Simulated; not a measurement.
BaTiO$_{3}$ started in space group P4mm (No. 99; Ti on 1b, Ba on 1a, O on 1b, O on 2c) at seven volumes, DFT-PBEsol with PAW potentials, shape and atoms relaxed at each. One row is withheld.

| V (Å³/atom) | P (GPa) |
|---|---|
| 11.516 | 18.01 |
| 11.896 | 10.21 |
| 12.276 | 4.40 |
| 12.655 | 0.00 |
| 13.035 | ? |
| 13.415 | -5.37 |
| 13.794 | -6.37 |

### Question
Fit the shown pressures and predict the withheld one.

### Answer
P = (3/2)B₀(x^(7/2) − x^(5/2))[1 + (3/4)(B′ − 4)(x − 1)] with x = (V₀/V)^(2/3). Least squares on the six rows gives V₀ = 12.656 Å³/atom, B₀ = 121 GPa, B′ = 10.23. At V = 13.035, x = 0.9805 and P = -3.06 GPa. The run itself gave -3.20 GPa.

At the smallest volume the cell relaxed to cubic Pm-3m, and at the next it is nearly cubic. The fit thus runs across the change from tetragonal to cubic, and its B₀ and B′ describe neither phase alone. The run is not spin-polarised. Spin–orbit coupling is left out wherever it is not named.

Potentials: the later of the program's two PAW sets.
